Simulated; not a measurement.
Screening note. An acoustic mirror alternates quarter-wave layers of high and low impedance; the larger the ratio, the fewer layers.

The reference row is bcc W. Each row is paired with the reference. Frequency 6 GHz, 2 pairs, polycrystalline averages.

Where the numbers come from: density: PBEsol, relaxed cell; longitudinal speed: PBEsol, elastic tensor, Hill average.

Runs started from generated or typed cells of the structure named: PtGe (for some of its values); bcc W. Not checked to be the ambient phase: Ti5Ge3 (P6₃/mcm, hP16). No claim is made that these are known or stable phases: RhSi (P2₁3, cP8). Spin–orbit coupling is left out unless named.

```
crystal                 density (g/cm³)  v_l (km/s)
----------------------  ---------------  ----------
PtGe (Pnma)                       13.75        4.26
bcc W, reference                  19.45        5.23
Ti5Ge3 (P6₃/mcm, hP16)             6.06        6.48
RhSi (P2₁3, cP8)                   8.53        6.62
```

Working rules: Z = ρ v_l; layer = v_l/4f; ratio = larger Z over smaller Z; isolation ≈ 20 × 2 × log₁₀(ratio), up to a constant set by the substrate.

### Question
Compute impedance, quarter wave, impedance ratio and isolation for Ti5Ge3 (P6₃/mcm, hP16), showing the steps.

### Answer

1. Z = 6.06 × 6.48 = 39.27 MRayl
2. quarter wave: 6.48 km/s/(4 × 6 GHz) = 270 nm
3. impedance ratio: larger of 39.27/101.72 and its inverse = 2.590
4. isolation: 20 × 2 × log₁₀(2.590) = 17 dB

### Question
Which order results for impedance ratio (highest first)?

### Answer
The same steps for every row:

| crystal | impedance (MRayl) | quarter wave (nm) | impedance ratio | isolation (dB) |
|---|---|---|---|---|
| PtGe (Pnma) | 58.58 | 178 | 1.736 | 10 |
| bcc W, reference | 101.72 | 218 | 1.000 | 0 |
| Ti5Ge3 (P6₃/mcm, hP16) | 39.27 | 270 | 2.590 | 17 |
| RhSi (P2₁3, cP8) | 56.47 | 276 | 1.801 | 10 |

In order of impedance ratio, highest first: Ti5Ge3 (P6₃/mcm, hP16) (2.590 ± 0.082), RhSi (P2₁3, cP8) (1.801 ± 0.057) ≈ PtGe (1.736 ± 0.055). The ± follows from allowances picked for this note (density 1 %, longitudinal speed 3 %), carried to first order and added in quadrature, each row's own inputs moving alone; ≈ joins neighbours closer than their two ± added in quadrature.

Sputtered films are textured or amorphous and softer than these crystals; shear waves need a mirror of their own. Where several phases of a formula are at hand, those over 0.1 eV/atom above the lowest were not drawn (by r²SCAN where it compared them, else by the largest value; a layered or molecular lowest phase counts only with a dispersion term); other phases could lie lower still. Rows are a sample by related chemistry or structure, familiar materials first, kept where one row at least reaches a ratio of 2.5. Limits of the draw: impedance over 8 MRayl; for moduli and speeds, an anisotropy index under 2.5, no layered crystals; no unfamiliar magnets, and cubic perovskites only if shown or known to be stable. As a rule kept out of such tables: 4f compounds, open-shell compounds run without a Hubbard term, cells found unstable in the tests at hand, cells close to a higher symmetry, and runs set to a pressure or over 12 % in volume from the crystal's fullest run.
